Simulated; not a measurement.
A starting guess for Au:

```yaml
crystal:
  lattice:
    - [0.00000, 2.04000, 2.04000]
    - [2.04000, 0.00000, 2.04000]
    - [2.04000, 2.04000, 0.00000]
  atoms:
    - { symbol: Au, position: [0.00000, 0.00000, 0.00000] }
```

What pressure does DFT-r²SCAN+D4 with PAW potentials find here?

3.5 GPa.

Cell and atoms are relaxed under the start's symmetry. What changes?

The volume grows by 2.1 % and the energy changes by -4 meV/atom; space group Fm-3m. Structure at the end of this relaxation, on a 14×14×14 k-mesh:
```yaml
crystal:
  lattice:
    - [0.00000, 2.05400, 2.05400]
    - [2.05400, 0.00000, 2.05400]
    - [2.05400, 2.05400, 0.00000]
  atoms:
    - { symbol: Au, position: [0.00000, 0.00000, 0.00000] }
```

The r²SCAN+D4 relaxation kept the symmetry of its start. The pairwise dispersion correction was not fitted to metals. Spin–orbit coupling is left out wherever it is not named.

Potentials: the earlier of the program's two PAW sets. The files were generated under PBE; for other functionals the program regenerates the frozen cores, and for LDA and PBEsol the local potential too.
